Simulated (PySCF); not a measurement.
# What different calculations give for H2MoO2S2 (SMILES [OH][Mo]([OH])(=[S])=[S])

```csv
quantity,value,level,conditions
highest occupied level,-6.85 eV,"B3LYP/def2-TZVP, PySCF",[1]
highest occupied level,-8.23 eV,"CAM-B3LYP/def2-TZVP, PySCF",[1]
highest occupied level,-6.00 eV,"PBE/def2-TZVP, PySCF",[1]
orbital gap,3.56 eV,"B3LYP/def2-TZVP, PySCF",[1]
orbital gap,6.10 eV,"CAM-B3LYP/def2-TZVP, PySCF",[1]
orbital gap,2.26 eV,"PBE/def2-TZVP, PySCF",[1]
```

[1] gas phase, singlet, C2v geometry from PBE0-D3(BJ)/def2-SVP, which is not a minimum: the relaxed molecule's levels may differ.

Each value carries the errors of the level beside it; levels differ from row to row.
